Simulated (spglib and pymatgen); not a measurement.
Input:

```xyz
2
Lattice="0.0000 2.6066 2.6066 2.6066 0.0000 2.6066 2.6066 2.6066 0.0000" Properties=species:S:1:pos:R:3 pbc="T T T"
Pr     2.6066     2.6066     2.6066
N      0.0000     0.0000     0.0000
```

Task: Find the space group, the conventional cell and the occupied Wyckoff positions.

Result: Cubic, point group m-3m, Pearson symbol cF8, rock salt structure; the primitive cell holds 2 atoms. Sites, in one of the equivalent choices of origin:

Space group Fm-3m (No. 225); a = b = c = 5.2133 Å, α = β = γ = 90.00°

```json
[
 {"atom": "Pr", "site": "4b", "symmetry": "m-3m", "x": "0.5000", "y": "0.5000", "z": "0.5000"},
 {"atom": "N", "site": "4a", "symmetry": "m-3m", "x": "0.0000", "y": "0.0000", "z": "0.0000"}
]
```

The structure is the DFT-relaxed one (GGA, GGA+U or r2SCAN) of Materials Project entry mp-343. Analysis: spglib and pymatgen, 0.01 Å.
